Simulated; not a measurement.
Relaxed candidate structures of SiSn:

A. Imm2 (No. 44), oI12; a = 4.242 Å, b = 4.292 Å, c = 18.332 Å, α = β = γ = 90.00°; Sn 2a (0.000, 0.000, 0.173); Sn 2a (0.000, 0.000, 0.838); Si 2a (0.000, 0.000, 0.490); Si 2b (0.000, 0.500, 0.254); Si 2b (0.500, 0.000, 0.422); Sn 2b (0.500, 0.000, 0.073)

B. R-3m, hexagonal axes (No. 166), hR8; a = b = 4.2924 Å, c = 42.0297 Å, α = β = 90.00°, γ = 120.00°; Sn 6c (0.000, 0.000, 0.216); Si 6c (0.000, 0.000, 0.472); Si 6c (0.000, 0.000, 0.278); Sn 6c (0.000, 0.000, 0.034)

C. R3m, hexagonal axes (No. 160), hR8; a = 4.2748 Å, b = 4.2748 Å, c = 42.3601 Å, α = 90.00°, β = 90.00°, γ = 120.00°; Si 3a (0.000, 0.000, 0.619); Sn 3a (0.000, 0.000, 0.875); Si 3a (0.000, 0.000, 0.131); Sn 3a (0.000, 0.000, 0.376); Si 3a (0.000, 0.000, 0.937); Si 3a (0.000, 0.000, 0.187); Sn 3a (0.000, 0.000, 0.444); Sn 3a (0.000, 0.000, 0.681)

Task: Rank these by energy per atom (lowest first), as PBE (plane waves to 420 eV, PAW, scalar-relativistic) gives it.

Result: B (reference, the lowest of the structures calculated here), A (+0.03 eV/atom), C (+0.05 eV/atom)

Task: Which candidates are metallic at this level, and what gaps do the others have?

Result: No gap: A, C. B: 0.31 eV (no spin-orbit coupling).

Each run could gain symmetry but not lose that of its start, so entries can be saddle points. All of these are generated cells (placed on structure types, drawn at random, substituted or restacked) that were not matched to a known phase here. The real structure of this composition may not be among these, and whether this composition forms is not checked here. Static energies at zero pressure. No spin polarisation in the result.
